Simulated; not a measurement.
Data:

Nb2C (space group Pnma)

```yaml
crystal:
  lattice:
    - [10.80933, 0.00000, 0.00000]
    - [0.00000, 3.05695, 0.00000]
    - [0.00000, 0.00000, 4.91748]
  atoms:
    - { symbol: Nb, position: [0.29601, 0.75000, 0.73587] }
    - { symbol: Nb, position: [0.70399, 0.25000, 0.26413] }
    - { symbol: Nb, position: [0.20399, 0.25000, 0.23587] }
    - { symbol: Nb, position: [0.79601, 0.75000, 0.76413] }
    - { symbol: Nb, position: [0.54503, 0.25000, 0.75369] }
    - { symbol: Nb, position: [0.45497, 0.75000, 0.24631] }
    - { symbol: Nb, position: [0.95497, 0.75000, 0.25369] }
    - { symbol: Nb, position: [0.04503, 0.25000, 0.74631] }
    - { symbol: C, position: [0.37525, 0.25000, 0.99143] }
    - { symbol: C, position: [0.62475, 0.75000, 0.00857] }
    - { symbol: C, position: [0.12475, 0.75000, 0.49143] }
    - { symbol: C, position: [0.87525, 0.25000, 0.50857] }
```

A phonon eigenvector at Γ is frozen into this cell: atom i moves by Q times the vector below, so Q is the largest atomic displacement, in Å. The cell is held.

```json
[
 {"atom": "Nb1", "x": "0.016", "y": "0.000", "z": "0.346"},
 {"atom": "Nb2", "x": "0.016", "y": "0.000", "z": "0.346"},
 {"atom": "Nb3", "x": "0.016", "y": "0.000", "z": "-0.346"},
 {"atom": "Nb4", "x": "0.016", "y": "0.000", "z": "-0.346"},
 {"atom": "Nb5", "x": "-0.034", "y": "0.000", "z": "0.999"},
 {"atom": "Nb6", "x": "-0.034", "y": "0.000", "z": "0.999"},
 {"atom": "Nb7", "x": "-0.034", "y": "0.000", "z": "-0.999"},
 {"atom": "Nb8", "x": "-0.034", "y": "0.000", "z": "-0.999"},
 {"atom": "C9", "x": "0.135", "y": "0.000", "z": "0.569"},
 {"atom": "C10", "x": "0.135", "y": "0.000", "z": "0.569"},
 {"atom": "C11", "x": "0.135", "y": "0.000", "z": "-0.569"},
 {"atom": "C12", "x": "0.135", "y": "0.000", "z": "-0.569"}
]
```

Level of theory: LDA (plane waves to 420 eV, PAW, scalar-relativistic). k mesh 4×12×8 (Γ-centred), Fermi-Dirac smearing 0.05 eV. E stands for the smeared free energy. With partly filled bands, energies and forces of such displacements shift with the k mesh and the smearing. Nb2C is run without spin polarisation. Nb2C was relaxed with its symmetry unable to fall. This structure of Nb2C comes from the Materials Project and wasn't matched to a measured cell, so whether it has been observed is unchecked. ΔE is measured from the undisplaced structure.

The scan covers Q from -0.180 to 0.180 Å in 13 points.

**Question.** Which space group does the distorted structure have?

**Answer.** Pmc2_1 (No. 26), lowered from Pnma.

**Question.** Is this a single well or a double well?

**Answer.** A single well with its minimum at or next to zero displacement.

**Question.** Is the energy the same for equal positive and negative displacements?

**Answer.** Even: the same for both signs.

**Question.** What is the energy change at Q = 0.180 Å?

**Answer.** 407 meV/cell.

**Question.** What harmonic wavenumber does the curvature at Q = 0 give?

**Answer.** 126 cm⁻¹.

(A displaced cell: forces are minus the slopes of the energy, force constants its curvatures, and phonons follow from these.)
